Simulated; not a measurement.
# Computed scan of one atom of the cell: AlGaAs2 (space group R3m)

AlGaAs2 (space group R3m)

```
CELL_PARAMETERS angstrom
      2.00396     1.15699     6.54457
     -2.00396     1.15699     6.54457
      0.00000    -2.31398     6.54457
ATOMIC_POSITIONS crystal
  Al 0.99977 0.99977 0.99977
  Ga 0.50016 0.50016 0.50016
  As 0.12498 0.12498 0.12498
  As 0.62511 0.62511 0.62511
```

In each cell atom 3 (As, nearest neighbour Ga at 2.455 Å; its periodic images, 4.0 Å or more away, move with it) moves by s·(1.000, 0.000, 0.000) (along Cartesian x), the rest being held.

These are PBEsol (plane waves to 420 eV, PAW, scalar-relativistic) values and carry that method's errors. k mesh 8×8×8 (Γ-centred), Fermi-Dirac smearing 0.05 eV. Energies are smeared free energies. Compression counts positive. F∥ is the force on the atom along that direction. F⊥ is the part of the force across the line. AlGaAs2 was relaxed with its symmetry unable to fall. This structure of AlGaAs2 comes from the Materials Project and wasn't matched to a measured cell, so whether it has been observed is unchecked. ΔE is measured from the undisplaced structure.

```
s (Å)   ΔE (eV/cell)  P (GPa)  |F⊥| (eV/Å)  F∥ (eV/Å)
------  ------------  -------  -----------  ---------
-0.490         1.146     3.75        3.322      4.925
-0.392         0.719     2.32        2.055      3.796
-0.294         0.399     1.27        1.125      2.764
-0.196         0.175     0.55        0.490      1.804
-0.098         0.044     0.13        0.120      0.891
0.000          0.000     0.00        0.002      0.000
0.098          0.044     0.13        0.120     -0.891
0.196          0.175     0.55        0.490     -1.804
0.294          0.399     1.27        1.125     -2.764
0.392          0.719     2.32        2.055     -3.796
0.490          1.146     3.75        3.322     -4.925
```

Derived quantities:

```
Property                                                                                                                                                Value
--------------------------------------------------------  ---------------------------------------------------------------------------------------------------
Energy at s = 0.490 Å                                                                                                                           1146 meV/cell
Force along the line at s = -0.490 Å                                                                                                                4.92 eV/Å
Symmetry of the curve                                                                                                           even: the same for both signs
Shape of the curve                                                                             a single well with its minimum at or next to zero displacement
Force constant k = d²E/ds² at s = 0 (finite differences)                                                                                           9.05 eV/Å²
Harmonic estimate at the end of the scan                  ½ks² = 1086 meV/cell against the computed 1146 meV/cell, so the well is stiffer than harmonic there
```

The 11 points together took about 12 core-minutes (a rough figure).

(A displaced cell: forces are minus the slopes of the energy, force constants its curvatures, and phonons follow from these.)
